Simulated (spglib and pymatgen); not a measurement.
## CoBr$_{2}$: one structure

```yaml
crystal:
  lattice:
    - [3.74319, 0.00000, 0.00000]
    - [-1.87160, 3.24170, 0.00000]
    - [0.00000, 0.00000, 6.41283]
  atoms:
    - { symbol: Co, position: [0.00000, 0.00000, 0.00000] }
    - { symbol: Br, position: [0.33333, 0.66667, 0.22196] }
    - { symbol: Br, position: [0.66667, 0.33333, 0.77804] }
```

Task: Give it as an XYZ file.

Result: 
```xyz
3
Lattice="3.7432 0.0000 0.0000 -1.8716 3.2417 0.0000 0.0000 0.0000 6.4128" Properties=species:S:1:pos:R:3 pbc="T T T"
Co     0.0000     0.0000     0.0000
Br     0.0000     2.1611     1.4234
Br     1.8716     1.0806     4.9894
```

Coordinates from mp-30033 of the Materials Project (computed, not measured). Analysis: spglib and pymatgen, 0.01 Å.
